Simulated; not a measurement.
ZnS (6H polytype, space group No. 186) at seven volumes, DFT-r²SCAN with PAW potentials, shape and atoms relaxed at each. One row is withheld.

```csv
V (Å³/atom),P (GPa),gap on the k-mesh (eV)
17.809,?,?
18.396,5.55,3.02
18.984,2.55,2.87
19.571,0.00,2.73
20.158,-2.18,2.59
20.745,-4.03,2.46
21.332,-5.61,2.34
```

### Question
Fit the shown pressures and predict the withheld one.

### Answer
P = (3/2)B₀(x^(7/2) − x^(5/2))[1 + (3/4)(B′ − 4)(x − 1)] with x = (V₀/V)^(2/3). Least squares on the six rows gives V₀ = 19.570 Å³/atom, B₀ = 78.4 GPa, B′ = 4.33. At V = 17.809, x = 1.0649 and P = 9.07 GPa. The run itself gave 9.08 GPa.

### Question
Do the same for the gap.

### Answer
A parabola in y = ln(V/V₀) gives E_g = 2.73 + (-4.6)y + (2)y² eV; at y = -0.0943 that is 3.18 eV. The run gave 3.17 eV.

Space group P6_3mc (6H polytype). The workflow started from a Materials Project entry (that database holds measured and hypothetical structures alike). Its sites differ from those of the usual phase in this space group: another stacking or structure type. Symmetry was held in the r²SCAN relaxation; whether a distortion lowers the energy is not shown.

Potentials: the later of the program's two PAW sets.
